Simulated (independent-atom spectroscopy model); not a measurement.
Simulated: angle-resolved photoelectron peak ratio of a uniform film on a substrate, with effective attenuation lengths from TPP-2M inelastic mean free paths (nominal band gaps) corrected for elastic scattering by the single-scattering albedo, Dirac-Hartree-Slater cross sections, magic-angle geometry in the dipole approximation. Angles are from the surface normal. Film NbN (8.33 g/cm³) on InP (4.81 g/cm³), photon energy 9251.7 eV, peaks Nb 2p3/2 (film) and In 2p3/2 (substrate).

Attenuation lengths: 7.14 nm for the film peak in the film, 5.86 nm for the substrate peak in the film and 8.48 nm in the substrate.

Problem. The model is R = R∞·[1 − exp(−d/(L_f cos θ))]/exp(−d/(L_s cos θ)), with L_f and L_s the lengths of the film and substrate peaks in the film, and R∞ = 0.8857 the ratio of the two bulk signals. How thick is the film?

| emission angle (°) | film/substrate ratio |
| --- | --- |
| 0 | 1.32 |
| 10 | 1.36 |
| 20 | 1.47 |
| 30 | 1.69 |
| 40 | 2.11 |
| 45 | 2.45 |
| 50 | 2.96 |
| 55 | 3.76 |

Solution. d = 5.8 nm. At normal emission 1 − exp(−d/L_f) = 0.556 and exp(−d/L_s) = 0.372, which gives R ≈ 1.32.
